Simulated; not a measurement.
PbS:
```cif
data_Pb4S4
_chemical_formula_sum 'S4 Pb4'
_space_group_name_H-M_alt 'F-43m'
_space_group_IT_number 216
_space_group_name_Hall 'F -4 2 3'
_cell_length_a 6.54316
_cell_length_b 6.54316
_cell_length_c 6.54316
_cell_angle_alpha 90.000
_cell_angle_beta 90.000
_cell_angle_gamma 90.000
loop_
_atom_site_label
_atom_site_type_symbol
_atom_site_symmetry_multiplicity
_atom_site_Wyckoff_symbol
_atom_site_fract_x
_atom_site_fract_y
_atom_site_fract_z
_atom_site_occupancy
S1 S 4 d 0.75000 0.75000 0.75000 1
Pb1 Pb 4 a 0.00000 0.00000 0.00000 1
```
(The calculation used a cell of 2 atoms; values per cell refer to that cell.)

Relaxed with PBEsol.

Q: Give the optical modes at the zone centre with their infrared activity from DFPT, DFT-PBEsol with PAW potentials.

A: Transverse frequencies, without the LO–TO term; a row sums one degenerate level.

| ω (cm⁻¹) | degeneracy | IR ((D/Å)²/amu) | activity | symmetry |
|---|---|---|---|---|
| 178 | 3 | 13.63 | IR | T2 |

Q: How high does the top mode go among those that the LO–TO term moves?

A: 224 cm⁻¹ for q along x.

The start of the workflow was typed in or built on a structure type; neither database checked (COD, Materials Project) lists it. It is not the phase usual at ambient conditions (space group No. 225). The cell was relaxed with PBEsol under the symmetry of its start. At this level the phase is mechanically unstable. Spin–orbit coupling is left out wherever it is not named.

Potentials: the earlier of the program's two PAW sets. The files were generated under PBE; for other functionals the program regenerates the frozen cores, and for LDA and PBEsol the local potential too.
